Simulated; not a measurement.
Given:

MgO:
```xyz
2
Lattice="0.0000 2.1074 2.1074 2.1074 0.0000 2.1074 2.1074 2.1074 0.0000" Properties=species:S:1:pos:R:3 pbc="T T T"
Mg     0.0000     0.0000     0.0000
O      2.1074     2.1074     2.1074
```

This is the PBEsol-relaxed structure.

**Question.** All from PBEsol (plane waves, PAW), unless another level is named. Give the electronic dielectric constant ε∞ (DFPT).

**Answer.** 3.24.

**Question.** Predict the static dielectric constant ε0 (ions relaxed, cell fixed).

**Answer.** 10.4.

**Question.** And the Born charges (a third of the trace)?

**Answer.** Mg +1.98, O -1.98 e.

Space group Fm-3m (rock salt). The cell was relaxed with PBEsol under the symmetry of its start; phonons on a q-mesh show no instability.

Potentials: the earlier of the program's two PAW sets. The files were generated under PBE; for other functionals the program regenerates the frozen cores, and for LDA and PBEsol the local potential too.
